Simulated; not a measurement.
CuCl (zinc blende, F-43m) at seven volumes, PBE (plane waves, PAW), scaled uniformly. One row is withheld.

| V (Å³/atom) | P (GPa) | gap on the k-mesh (eV) |
|---|---|---|
| 18.143 | 5.88 | 0.71 |
| 18.742 | 3.55 | 0.64 |
| 19.340 | 1.61 | 0.58 |
| 19.938 | 0.00 | 0.52 |
| 20.536 | ? | ? |
| 21.134 | -2.45 | 0.43 |
| 21.732 | -3.38 | 0.39 |

**Question.** Fit the shown pressures and predict the withheld one.

**Answer.** P = (3/2)B₀(x^(7/2) − x^(5/2))[1 + (3/4)(B′ − 4)(x − 1)] with x = (V₀/V)^(2/3). Least squares on the six rows gives V₀ = 19.939 Å³/atom, B₀ = 48.9 GPa, B′ = 5.13. At V = 20.536, x = 0.9805 and P = -1.34 GPa. The run itself gave -1.34 GPa.

**Question.** Do the same for the gap.

**Answer.** A parabola in y = ln(V/V₀) gives E_g = 0.52 + (-1.8)y + (3)y² eV; at y = 0.0295 that is 0.47 eV. The run gave 0.47 eV.

Symmetry was held in the PBE relaxation. The run is not spin-polarised.

Potentials: the earlier of the program's two PAW sets.
